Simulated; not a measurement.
Ga2O3:
```
CELL_PARAMETERS angstrom
      1.48111     0.85512     6.87460
     -1.48111     0.85512     6.87460
      0.00000    -1.71023     6.87460
ATOMIC_POSITIONS crystal
  Ga 0.40028 0.40028 0.40028
  Ga 0.59972 0.59972 0.59972
  O  0.00000 0.00000 0.00000
  O  0.23138 0.23138 0.23138
  O  0.76862 0.76862 0.76862
```

Relaxed with LDA. Special points in fractions of this cell's reciprocal vectors: Γ (0.000, 0.000, 0.000); T (0.500, 0.500, 0.500); H2 (0.823, 0.177, 0.500); H0 (0.500, -0.177, 0.177); L (0.500, 0.000, 0.000); S0 (0.338, -0.338, 0.000); S2 (0.662, 0.000, 0.338); F (0.500, 0.000, 0.500).

Task: List the band energies nearest the valence-band maximum at these points for LDA in a plane-wave PAW code.

Result: In eV from the valence-band maximum; about four levels below and three above (degenerate sets whole), none deeper than 8.9 eV; points with the same levels are listed once.

| k | below | above |
|---|---|---|
| Γ | -1.02 -1.02 -0.85 -0.85 0.00 | 2.65 5.84 6.49 |
| T | -0.97 -0.97 -0.89 -0.89 | 3.62 5.07 6.66 |
| H2 | -3.57 -1.21 -0.91 -0.67 | 6.76 7.09 10.31 |
| L | -2.03 -1.80 -0.69 -0.31 | 4.47 7.77 7.91 |
| S0 | -3.61 -1.12 -0.98 -0.69 | 6.81 7.03 10.28 |
| F | -2.18 -2.18 -1.53 -0.76 -0.51 | 4.58 7.51 7.62 |

Space group R-3m. The cell is a constructed one: a structure type filled with these elements; neither database checked (COD, Materials Project) lists it. It is not the phase usual at ambient conditions (monoclinic β-Ga2O3, space group No. 12). The LDA relaxation kept the symmetry of its start. At this level the phase is dynamically unstable (imaginary phonons). A crystal of weakly bound layers computed without a dispersion correction: the cell and the soft elastic constants depend strongly on that. Scalar-relativistic: spin–orbit coupling is off unless named, which matters more the heavier the elements.

Potentials: the earlier of the program's two PAW sets. The files were generated under PBE; for other functionals the program regenerates the frozen cores, and for LDA and PBEsol the local potential too.
